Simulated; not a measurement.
Starting cell, VN (rock salt):

```yaml
crystal:
  lattice:
    - [0.00000, 2.05840, 2.05840]
    - [2.05840, 0.00000, 2.05840]
    - [2.05840, 2.05840, 0.00000]
  atoms:
    - { symbol: N, position: [0.00000, 0.00000, 0.00000] }
    - { symbol: V, position: [0.50000, 0.50000, 0.50000] }
```

In each cell atom 1 (N, nearest neighbour V at 2.058 Å; its periodic images, 2.9 Å or more away, move with it) moves by s·(-1.000, 0.000, 0.000) (towards the nearest neighbour), the rest being held.

Method: PBE (plane waves to 420 eV, PAW, scalar-relativistic). k mesh 16×16×16 (Γ-centred), Fermi-Dirac smearing 0.05 eV. E stands for the smeared free energy. Left out: 2 of 11 points, with atoms too close for the PAW data. With partly filled bands, energies and forces of such displacements shift with the k mesh and the smearing. F∥ is the force on the atom along that direction. VN is run without spin polarisation. VN was relaxed with its symmetry unable to fall. ΔE is measured from the undisplaced structure.

### Question
Predict the ΔE (eV/cell) and F∥ (eV/Å) at s (Å) = -0.246, -0.082, 0.082, 0.164, 0.246, 0.328.

### Answer
| s (Å) | ΔE (eV/cell) | F∥ (eV/Å) |
|---|---|---|
| -0.246 | 0.213 | 2.093 |
| -0.082 | 0.018 | 0.462 |
| 0.082 | 0.018 | -0.462 |
| 0.164 | 0.082 | -1.138 |
| 0.246 | 0.213 | -2.093 |
| 0.328 | 0.443 | -3.689 |

(For displaced atoms, the force is minus the slope of the energy, and its curvature is a force constant, which sets phonon frequencies.)
